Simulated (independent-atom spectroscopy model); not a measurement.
k-ratios are calculated against notional pure-element standards by Monte Carlo with 8000 tracks; absorption is included, secondary fluorescence is not, and H to Be give no line.

Question: At 15 keV and take-off angle 40° a compound of density 4.062 g/cm³ gives the k-ratios Ba Lα 0.486, Ga Lα 0.0902, S Kα 0.239. It holds only these elements. What is its simplest formula?

Answer: The composition follows by iterating the matrix correction: Ba₃Ga₂S₆, with mass fractions Ba 55.4 %, Ga 18.7 %, S 25.9 %. The matrix corrections, mass fraction over k-ratio, are Ba 1.14, Ga 2.08, S 1.08; the escaping fractions of the generated X-rays are Ba 0.92, Ga 0.33, S 0.73.

Run: 0.86 s of CPU time on 1 thread of Intel(R) Xeon(R) Processor @ 2.60GHz (shared host), peak memory 0.87 GiB. The time includes the standards where they had not yet been cached.
